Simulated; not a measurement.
Zr2SN2:
```cif
data_N2SZr2
_chemical_formula_sum 'Zr2 S1 N2'
_space_group_name_H-M_alt 'P 1'
_space_group_IT_number 1
_cell_length_a 3.62669
_cell_length_b 3.62669
_cell_length_c 6.44989
_cell_angle_alpha 90.000
_cell_angle_beta 90.000
_cell_angle_gamma 120.000
loop_
_space_group_symop_operation_xyz
  'x, y, z'
loop_
_atom_site_label
_atom_site_type_symbol
_atom_site_fract_x
_atom_site_fract_y
_atom_site_fract_z
_atom_site_occupancy
Zr1 Zr 0.66667 0.33333 0.29610 1
Zr2 Zr 0.33333 0.66667 0.70390 1
S1 S 0.00000 0.00000 0.00000 1
N1 N 0.33333 0.66667 0.36525 1
N2 N 0.66667 0.33333 0.63475 1
```

Relaxed with PBE.

Problem. Which orbitals make up the states near the band edges at the PBE level (PAW)?

Solution. Top 1 eV of the valence band: N 2p 49 %, S 3p 38 %, Zr 4d 10 %. Bottom 1 eV of the conduction band: Zr 4d 84 %, N 2p 10 %. Projections are on Löwdin-orthogonalised atomic valence shells; empty p or d shells of many metals are not among them.

Problem. Tabulate the density of states.

Solution. States/eV per cell of 5 atoms, in 0.25 eV bins, energy from the valence-band maximum.

```tsv
E (eV)	total	Zr 4d	N 2p	S 3p
-7.85	0.00	0.00	0.00	0.00
-7.60	0.00	0.00	0.00	0.00
-7.35	0.00	0.00	0.00	0.00
-7.10	0.00	0.00	0.00	0.00
-6.85	0.00	0.00	0.00	0.00
-6.60	0.00	0.00	0.00	0.00
-6.35	0.00	0.00	0.00	0.00
-6.10	0.00	0.00	0.00	0.00
-5.85	0.10	0.03	0.03	0.03
-5.60	0.64	0.18	0.23	0.16
-5.35	2.46	0.69	0.95	0.54
-5.10	3.09	0.87	1.17	0.73
-4.85	1.57	0.44	0.60	0.40
-4.60	6.34	1.87	2.55	1.56
-4.35	4.14	1.24	1.79	0.91
-4.10	6.27	1.97	2.79	1.22
-3.85	5.77	1.96	2.61	1.01
-3.60	3.73	1.20	1.85	0.51
-3.35	3.59	0.89	1.79	0.67
-3.10	3.05	0.63	1.53	0.65
-2.85	2.46	0.50	1.12	0.68
-2.60	3.43	0.69	1.51	1.07
-2.35	3.71	0.72	1.51	1.33
-2.10	4.31	0.77	1.68	1.68
-1.85	4.89	0.82	2.05	1.84
-1.60	3.56	0.54	1.66	1.24
-1.35	3.99	0.53	2.22	1.08
-1.10	2.80	0.33	1.50	0.88
-0.85	1.15	0.13	0.53	0.46
-0.60	0.68	0.06	0.36	0.24
-0.35	0.21	0.01	0.13	0.06
-0.10	0.04	0.00	0.03	0.01
0.15	0.00	0.00	0.00	0.00
0.40	0.00	0.00	0.00	0.00
0.65	0.03	0.03	0.00	0.00
0.90	0.18	0.16	0.01	0.00
1.15	0.34	0.29	0.03	0.00
1.40	0.55	0.45	0.06	0.01
1.65	0.64	0.52	0.08	0.01
1.90	1.38	1.17	0.13	0.01
2.15	4.98	4.31	0.33	0.08
2.40	3.52	2.82	0.31	0.08
2.65	4.00	3.14	0.38	0.09
2.90	4.92	3.91	0.39	0.11
3.15	5.22	4.00	0.38	0.19
3.40	5.26	3.92	0.48	0.26
3.65	3.39	2.46	0.31	0.18
3.90	4.03	2.67	0.47	0.18
4.15	3.17	1.90	0.44	0.11
4.40	2.53	1.55	0.30	0.08
4.65	2.93	1.81	0.42	0.07
4.90	3.51	2.26	0.49	0.10
5.15	3.92	2.45	0.62	0.13
5.40	4.77	2.78	0.65	0.34
```

Space group P-3m1. The workflow started from a Materials Project entry (that database holds measured and hypothetical structures alike); the Crystallography Open Database files this formula in space group No. 164, but the cells were not matched. Whether it is the stable phase at ambient conditions was not checked. The cell was relaxed with PBE under the symmetry of its start; its stability against distortions is not shown here. No spin polarisation was allowed. Scalar-relativistic: spin–orbit coupling is off unless named, which matters more the heavier the elements.

Potentials: the later of the program's two PAW sets.
